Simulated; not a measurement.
# Sn4GeTe2: a first pass over candidate cells

Theory: DFT PBE, scalar-relativistic, plane waves, PAW. The screen uses 420 eV, coarse Γ-centred meshes (up to 0.6 Å⁻¹ on the start cell), Gaussian smearing of 0.2 eV, tolerances of 0.08 eV/Å and 0.8 GPa and 16 steps at most, with the symmetry of each start kept. No spin polarisation. Energies are free energies per atom, good to about 0.1 eV/atom between metallic cells, end volumes are rough, and groups of ends are read at 0.1 Å.

The candidates are structure types from databases with the species swapped, cells proposed by chemical analogy and random cells on Wyckoff sites, with guessed sizes.

| # | made from | sites | V start (Å³/atom) |
| --- | --- | --- | --- |
| 1 | random sites (P-6m2) | Sn 1a, 1c, 2g; Ge 1e; Te 1d, 1f | 30.7 |
| 2 | proposed by analogy (R-3m) | Sn 6c, 6c; Ge 3a; Te 6c | 27.3 |
| 3 | Cu2HgI4 cell (P-42m) | Sn 4n; Ge 1a; Te 2f | 27.7 |
| 4 | random sites (P-6m2) | Sn 1c, 1a, 2h; Ge 1e; Te 2i | 27.4 |
| 5 | random sites (P4/mmm) | Sn 4o; Ge 1d; Te 2g | 31.2 |
| 6 | proposed by analogy (P4/mmm) | Sn 4j; Ge 1a; Te 2e | 27.3 |
| 7 | random sites (P-3m1) | Sn 3e, 1b; Ge 1a; Te 2d | 31.1 |
| 8 | ZnIn2Se4 cell (I-42m) | Sn 8i; Ge 2b; Te 4d | 31.0 |
| 9 | random sites (I4/mmm) | Sn 8g; Ge 2a; Te 4d | 34.6 |
| 10 | proposed by analogy (R-3m) | Sn 6c, 6c; Ge 3a; Te 6c | 27.3 |
| 11 | random sites (P4/mmm) | Sn 4o; Ge 1d; Te 2f | 34.6 |
| 12 | random sites (R-3m) | Sn 9e, 3a; Ge 3b; Te 6c | 35.2 |
| 13 | proposed by analogy (I4/mmm) | Sn 4e, 4c; Ge 2a; Te 4e | 27.2 |
| 14 | Pr2ZnAs4 cell (P-4m2) | Sn 2g, 1c, 1d; Ge 1b; Te 2g | 27.9 |
| 15 | random sites (I4/mmm) | Sn 8f; Ge 2b; Te 4c | 35.1 |
| 16 | random sites (P6/mmm) | Sn 2d, 2e; Ge 1b; Te 2c | 30.4 |
| 17 | random sites (P4/mmm) | Sn 2e, 2h; Ge 1d; Te 2f | 32.9 |
| 18 | random sites (P6/mmm) | Sn 4h; Ge 1a; Te 2d | 30.1 |
| 19 | random sites (I4/mmm) | Sn 4c, 4d; Ge 2a; Te 4e | 31.7 |
| 20 | random sites (P4mm) | Sn 4e; Ge 1b; Te 2c | 33.0 |
| 21 | random sites (P-6m2) | Sn 2h, 2g; Ge 1b; Te 1f, 1a | 33.0 |
| 22 | random sites (P6mm) | Sn 3c, 1a; Ge 1a; Te 2b | 32.2 |
| 23 | random sites (I4/mmm) | Sn 8h; Ge 2a; Te 4e | 35.0 |
| 24 | random sites (Immm) | Sn 8l; Ge 2c; Te 4i | 33.5 |
| 25 | random sites (P-6m2) | Sn 3j, 1c; Ge 1b; Te 1e, 1a | 31.3 |
| 26 | random sites (I4/m) | Sn 8h; Ge 2a; Te 4d | 30.8 |

Q: Which candidates end lowest after the short relaxation, and how do the others rank?

A: The lowest end has space group R-3m (No. 166) and 30.8 Å³/atom; only candidate 10 reaches it. The lowest start before relaxing, candidate 10, is that one. 1 other end lies within 0.1 eV/atom of it, so the top isn't resolved yet.

```
 #  E start (eV/atom)  E end (eV/atom)  end group  V end (Å³/atom)       finished  same end as
10               0.14             0.00       R-3m             30.8            yes            -
 2               0.16             0.02       R-3m             31.2            yes            -
 8               0.53             0.11      I-42m             33.7            yes            -
 3               1.90             0.12      P-42m             34.2            yes            -
 6               0.25             0.18     P4/mmm             31.2            yes            -
 9               4.11             0.18     I4/mmm             29.5  stopped early            -
 7               0.45             0.18      P-3m1             30.3            yes            -
26               1.70             0.20       I4/m             31.9            yes            -
 4               0.79             0.20      P-6m2             35.1            yes            -
22               0.63             0.21     P6/mmm             28.4            yes            -
19               0.28             0.22     I4/mmm             31.2            yes            -
14               0.26             0.22      P-4m2             29.9            yes            -
12               0.63             0.24       R-3m             29.3            yes            -
15               0.32             0.26     I4/mmm             30.9            yes            -
18               1.20             0.26     P6/mmm             32.8            yes            -
23               3.37             0.28     I4/mmm             37.9            yes            -
24               1.42             0.29       Immm             31.0  stopped early            -
21               0.48             0.30      P-6m2             35.8            yes            -
13               1.24             0.32     I4/mmm             33.6            yes            -
16               1.12             0.36     P6/mmm             32.0            yes            -
20               1.04             0.40     P4/mmm             37.9            yes            -
17               1.06             0.44     P4/mmm             38.6            yes            -
11               1.76             0.46     P4/mmm             56.1            yes            -
 1               1.21             0.48      P-6m2             32.5            yes            -
 5               3.43             0.89     P4/mmm             50.7            yes            -
25              13.81             1.19      P-6m2             67.0            yes            -
```

Energies count from the lowest end; groups are read at 0.1 Å. Cells stopped early, at the step cap or the time limit, are upper bounds. Ends are matched loosely, so a merged end can be a slightly distorted copy, and ends listed apart can be strained forms of one structure.

Weakly bound directions are ill-defined at this level, which has no dispersion term (R-3m at 31.2 Å³/atom), and this can change margins and order among such cells. These runs have no spin–orbit coupling, which can matter for Te. The runs shown took about 43 CPU minutes on Arm Neoverse V2, a shared host. Some structure types and database cells were kept out of the candidates from the start, so a known form may be missing.
